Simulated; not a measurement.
Is this SnPb2Se3 stable against decomposition?

These are results of DFT PBE, scalar-relativistic, plane waves, PAW, not measurements. All cells share a 420 eV cutoff and Γ-centred k meshes spaced at most about 0.3 Å⁻¹ (2π included). No spin polarisation.

The zero of energy is the elements' standard structures at the same level; no fitted shifts are applied. The references include grey tin.

These are static total energies at zero pressure. No dispersion correction is applied, so the spacing and binding between layers, chains or molecules are poorly described (SnPb2Se3 Cmcm, SnSe Pnma). Spin–orbit coupling, which can matter for Pb, is left out. The reference form of Se is held partly by dispersion forces, which this level lacks.

The competitors are the elements and 6 reference phases of this chemical system (from databases or known types: PbSe, Sn3Pb, SnPb, SnPb3, SnSe, SnSe2), relaxed at the same level; other known phases may be missing.

The candidate was reached from: Pb/Sn ordered on a cell of SnSe.

```
CELL_PARAMETERS angstrom
6.48898 -6.16116 0.00000
6.48898 6.16116 0.00000
0.00000 0.00000 4.42272
ATOMIC_POSITIONS crystal
Sn 0.13291 0.86709 0.25000
Sn 0.86709 0.13291 0.75000
Pb 0.80190 0.53542 0.25000
Pb 0.46458 0.19810 0.25000
Pb 0.53542 0.80190 0.75000
Pb 0.19810 0.46458 0.75000
Se 0.02588 0.30012 0.25000
Se 0.69988 0.97412 0.25000
Se 0.35640 0.64360 0.25000
Se 0.30012 0.02588 0.75000
Se 0.97412 0.69988 0.75000
Se 0.64360 0.35640 0.75000
```

Q: Into what would it decompose?

A: Its formation energy is -0.482 eV/atom. The lowest competing mixture at this composition is this:

```
phase      space group             source  share of atoms  ΔE_f (eV/atom)
 PbSe  Fm-3m (No. 225)  Materials Project          0.6667          -0.565
 SnSe    Pnma (No. 62)  Materials Project          0.3333          -0.438
```

The mixture lies at -0.523 eV/atom, and the candidate lies 41 meV/atom above it. The candidate matches no cell in the subsets of the Crystallography Open Database and the Materials Project at hand. That margin is within the range where metastable phases are often made. Whether it is a true minimum wasn't tested by phonons.
